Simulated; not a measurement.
**Formation energy of AlB2-type ThAu₂**

Level of theory: DFT, PBEsol, scalar-relativistic, no spin polarisation; plane waves to 420 eV with PAW datasets, Γ-centred 8×8×10 mesh, 0.05 eV Gaussian smearing; PAW files: the program's generated set soft_2.

The start was a prototype's sites filled with these elements; the Crystallography Open Database holds the compound in this structure.

Symmetry: P6/mmm, No. 191, hexagonal system. Conventional cell: a = 4.750 Å, b = 4.750 Å, c = 3.357 Å, α = 90.00°, β = 90.00°, γ = 120.00°. Th (site symmetry 6/mmm) is surrounded by 12 Au at 3.22 Å and 2 Th at 3.36 Å. Au (site symmetry -6m2) is surrounded by 3 Au at 2.74 Å. (Shells end 15 % past the nearest neighbour.)

The elements were computed in their standard states with the same datasets, cutoff and functional (metals past bismuth relaxed, though not below 94.5 % of their measured volumes, the rest of the way estimated from pressure and bulk modulus). Total energies depend on the potentials used, so only differences within one code and one set of settings carry meaning.

Energy of the relaxed cell (3 atoms, smearing extrapolated to zero): -39072.514 eV. Elements, in eV/atom: Th -13056.138, Au -13007.100.

Task: What is the formation energy?

Result: [-39072.514 − (1 × -13056.138 + 2 × -13007.100)] / 3 = -0.73 eV/atom, or -70 kJ per mole of atoms.

The value is for 0 K, without zero-point energy. A negative value shows stability against the elements alone, not against other compounds or structures.

No spin–orbit coupling, a notable omission for heavy elements.

Timing: the PBEsol single point behind this (3 atoms in its input) took 8.5 s (wall time) on 4 threads (processor not recorded). The command was `dft run input.yaml --threads 4 --pin off --max-ram 4096MiB --backend cpu --events-out ev --progress --plain --runs-dir out`. The program was a development build.
